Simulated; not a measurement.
MgGa₂O₄:
```
CELL_PARAMETERS angstrom
      0.00000     4.17998     4.17998
      4.17998     0.00000     4.17998
      4.17998     4.17998     0.00000
ATOMIC_POSITIONS crystal
  Ga 0.62500 0.62500 0.62500
  Ga 0.12500 0.62500 0.62500
  Ga 0.62500 0.12500 0.62500
  Ga 0.62500 0.62500 0.12500
  Mg 0.25000 0.25000 0.25000
  Mg 0.00000 0.00000 0.00000
  O  0.86375 0.86375 0.86375
  O  0.40874 0.86375 0.86375
  O  0.86375 0.40874 0.86375
  O  0.86375 0.86375 0.40874
  O  0.38625 0.38625 0.38625
  O  0.84126 0.38625 0.38625
  O  0.38625 0.84126 0.38625
  O  0.38625 0.38625 0.84126
```

This is the PBEsol-relaxed structure.

**Question.** All from PBEsol (plane waves, PAW), unless another level is named. Give the HSE06 gap on the PBEsol cell.

**Answer.** 5.07 eV.

**Question.** Predict the gap with spin–orbit coupling.

**Answer.** 3.28 eV.

**Question.** Give the conduction-band minimum.

**Answer.** at Γ.

**Question.** Give the valence-band maximum.

**Answer.** on the Γ–X line, 2 % of the way from Γ.

Space group Fd-3m (spinel). Symmetry was held in the PBEsol relaxation; of distortions, only those at the zone centre were tested. Scalar-relativistic: spin–orbit coupling is off unless named, which matters more the heavier the elements.

Potentials: the later of the program's two PAW sets.
